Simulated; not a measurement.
Si₂Ru in space group P4_2/mnm (No. 136; Ru on 2a, Si on 4f), PBEsol in a plane-wave PAW code, all energies at zero smearing, with the estimated change up to a 700 eV cutoff added, with one set of potentials and settings (totals compare only within such a set). Cell of 6 atoms (2 Ru, 4 Si): -14120.372 eV.

```json
[
 {"element": "Ru", "reference phase": "P6_3/mmc, 2 atoms in the cell", "E (eV/atom)": "-5816.5470"},
 {"element": "Si", "reference phase": "Fd-3m, 2 atoms in the cell", "E (eV/atom)": "-621.4938"}
]
```

Formation energy per atom, worked out: (-14120.372 − 2×(-5816.5470) − 4×(-621.4938))/6 = -0.217 eV/atom (-21 kJ per mol of atoms), at 0 K, without zero-point energy or fitted corrections.

The start of the workflow was typed in or built on a structure type; neither database checked (COD, Materials Project) lists it. Whether it is the stable phase at ambient conditions was not checked. The cell was relaxed with PBEsol under the symmetry of its start; its stability against distortions is not shown here. No spin polarisation was allowed. The volume moved by 18 % from the start of the relaxation. The references are the lowest solids computed at this level, not always the standard phases.

Potentials: the earlier of the program's two PAW sets. The files were generated under PBE; for other functionals the program regenerates the frozen cores, and for LDA and PBEsol the local potential too.
